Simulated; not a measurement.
THF on a (001) slab of ZrS$_{2}$ (P-3m1 (No. 164)), 3 planes, outer planes S (top) and S (bottom), 1 a cell of 45.8 Å², relaxed and still whole (its atoms last):

```yaml
crystal:
  lattice:
    - [7.27004, 0.00000, 0.00000]
    - [-3.63502, 6.29604, 0.00000]
    - [0.00000, 0.00000, 24.36451]
  atoms:
    - { symbol: S, position: [0.33333, 0.16667, 0.32835] }
    - { symbol: S, position: [0.33333, 0.66667, 0.32835] }
    - { symbol: S, position: [0.83333, 0.16667, 0.32835] }
    - { symbol: S, position: [0.83333, 0.66667, 0.32835] }
    - { symbol: Zr, position: [0.99939, 0.99972, 0.38841] }
    - { symbol: Zr, position: [0.99953, 0.49985, 0.38825] }
    - { symbol: Zr, position: [0.49992, 0.99975, 0.38845] }
    - { symbol: Zr, position: [0.49998, 0.50020, 0.38854] }
    - { symbol: S, position: [0.16648, 0.33373, 0.44849] }
    - { symbol: S, position: [0.16630, 0.83263, 0.44854] }
    - { symbol: S, position: [0.66698, 0.33321, 0.44871] }
    - { symbol: S, position: [0.66624, 0.83333, 0.44816] }
    - { symbol: C, position: [0.08276, 0.04853, 0.58414] }
    - { symbol: C, position: [0.01826, 0.82387, 0.60393] }
    - { symbol: C, position: [0.79901, 0.69400, 0.57809] }
    - { symbol: O, position: [0.70494, 0.82676, 0.57942] }
    - { symbol: C, position: [0.87085, 0.04614, 0.58315] }
    - { symbol: H, position: [0.20076, 0.17423, 0.61061] }
    - { symbol: H, position: [0.15036, 0.07404, 0.54265] }
    - { symbol: H, position: [0.12937, 0.77183, 0.59073] }
    - { symbol: H, position: [0.00656, 0.81392, 0.64894] }
    - { symbol: H, position: [0.69269, 0.54650, 0.60018] }
    - { symbol: H, position: [0.81198, 0.65224, 0.53514] }
    - { symbol: H, position: [0.84478, 0.11310, 0.62099] }
    - { symbol: H, position: [0.85805, 0.13419, 0.54792] }
```

The calculation used DFT PBE+D3(BJ), scalar-relativistic, plane waves, PAW. Settings: cutoff 420 eV, Γ-centred mesh 3×3×1 on the computed 25-atom cell, Gaussian smearing of 0.05 eV; no spin polarisation. A dipole correction removes the field between periodic images along c.

It binds with 0.44 eV a molecule against the clean slab and the free molecule (no zero-point or thermal terms); its shortest contact is H–S 2.91 Å. Take first-order desorption with no barrier to adsorption, no reaction on the face and an assumed prefactor of 10^13 s⁻¹.

Q: How long does a molecule stay at 300 K?

A: τ = ν⁻¹·exp(E/k_BT) with k_BT = 0.0259 eV: E/k_BT = 17.0, so τ ≈ 2×10^-6 s. At about one hit a site a second (10⁻⁶ mbar) the coverage is near τ × 1 s⁻¹, so a layer needs roughly 4×10^-1 mbar.

Q: Where does its peak lie in a desorption experiment heated at 1 K/s?

A: The peak obeys E/(k_B·T_p²) = (ν/β)·exp(−E/k_BT_p). Solving gives T_p ≈ 162 K (E/k_BT_p = 31.6). An error of 0.1 eV in E moves it by about 37 K, and larger molecules have larger prefactors, which lowers it.

Q: Is this physisorption or chemisorption?

A: The tightest contact, O–S 3.21 Å, is 1.88 times the sum of covalent radii, and deformation and lateral interaction add up to -0.06 eV; about 0.02 e cross the plane between them. This is physisorption.

Wall time of the runs, where recorded: PBE+D3(BJ) single point (3 runs, 12 to 25 atoms), 7.7 to 27 s each on 2 threads; PBE+D3(BJ) cell relaxation (3 atoms), 31 s on one thread; PBE+D3(BJ) relaxation (5 runs, 12 to 25 atoms), 21 s to 17 min each on 2 to 4 threads. They ran on various Arm Neoverse and Intel Xeon processors. Launch command of the longest: `dft run input.yaml --threads 2 --pin off --max-ram 6144MiB --backend cpu --events-out ev --progress --plain --runs-dir out`. Each time covers all that its run computed. The hosts were shared, so the times are rough. The program was a development build.
